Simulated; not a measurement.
A starting guess for NbP:

```xyz
4
Lattice="-1.6140 1.6140 5.4643 1.6140 -1.6140 5.4643 1.6140 1.6140 -5.4643" Properties=species:S:1:pos:R:3 pbc="T T T"
Nb     0.0000     0.0000     5.4643
Nb     1.6140     0.0000     2.7321
P      0.0000     0.0000    10.0105
P      0.0000     1.6140     1.8141
```

What pressure and largest force component does r²SCAN in a plane-wave PAW code find here?

28.4 GPa and 0.37 eV/Å.

Cell and atoms are relaxed under the start's symmetry. What changes?

The volume grows by 12.2 % and the energy changes by -141 meV/atom; space group I4_1md. Structure at the end of this first relaxation, on a 10×10×10 k-mesh:
```xyz
4
Lattice="-1.6691 1.6691 5.7323 1.6691 -1.6691 5.7323 1.6691 1.6691 -5.7323" Properties=species:S:1:pos:R:3 pbc="T T T"
Nb     0.0000     0.0000     5.7264
Nb     1.6691     0.0000     2.8603
P      0.0000     0.0000    10.5074
P      0.0000     1.6691     1.9090
```

The cell was relaxed with r²SCAN under the symmetry of its start. No spin polarisation was allowed.

Potentials: the later of the program's two PAW sets.
